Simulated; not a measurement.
Starting cell, hypothetical SiGe (space group P-6m2):

```
SiGe
1.0
    3.66415     0.00000     0.00000
   -1.83207     3.17324     0.00000
    0.00000     0.00000     6.37235
Ge Si
2 2
Direct
  0.00000   0.00000   0.00000
  0.00000   0.00000   0.50000
  0.66667   0.33333   0.25000
  0.66667   0.33333   0.75000
```

A phonon eigenvector at A = (0.0, 0.0, 0.5) is frozen into this cell: atom i moves by Q times the vector below, so Q is the largest atomic displacement, in Å. The cell is held. It is one choice among 2 degenerate patterns. (q is in reciprocal vectors of the primitive cell; the cell shown is doubled to hold the pattern.)

```csv
atom,x,y,z
Si3,0.000,1.000,0.000
Si4,0.000,-1.000,0.000
```

Atoms not listed stay in place.

Method: PBE (plane waves to 420 eV, PAW, scalar-relativistic). k mesh 15×15×8 (Γ-centred), Fermi-Dirac smearing 0.05 eV. Energies are smeared free energies. With partly filled bands, energies and forces of such displacements shift with the k mesh and the smearing. SiGe was placed on the given prototype; in this space group it isn't among the measured cells at hand, so it is a hypothetical phase, unless it forms under other conditions. SiGe was relaxed with its symmetry unable to fall. The zero of ΔE is the undisplaced structure. The last digit holds for this mesh only.

```tsv
Q (Å)	ΔE (meV/cell)
-0.2800	withheld
-0.2333	129.0
-0.1867	81.6
-0.1400	45.4
-0.0933	20.0
-0.0467	5.0
0.0000	0.0
0.0467	5.0
0.0933	20.0
0.1400	45.4
0.1867	81.6
0.2333	129.0
0.2800	withheld
```

Question: Fit an even polynomial form (powers 2, 4) to the given rows and predict ΔE at Q = 0.2800.

Answer: Least squares on the 11 given rows: ΔE = (2287)·Q² + (1529)·Q⁴, in meV/cell with Q in Å; root-mean-square residual 0.02 meV/cell. At 0.2800 the fit gives 188.7 meV/cell; the calculation gives 188.8 meV/cell, so the extrapolation is off by -0.1 (-0.1 %). The quadratic term alone would give 179.3 meV/cell.

(A displaced cell: forces are minus the slopes of the energy, force constants its curvatures, and phonons follow from these.)
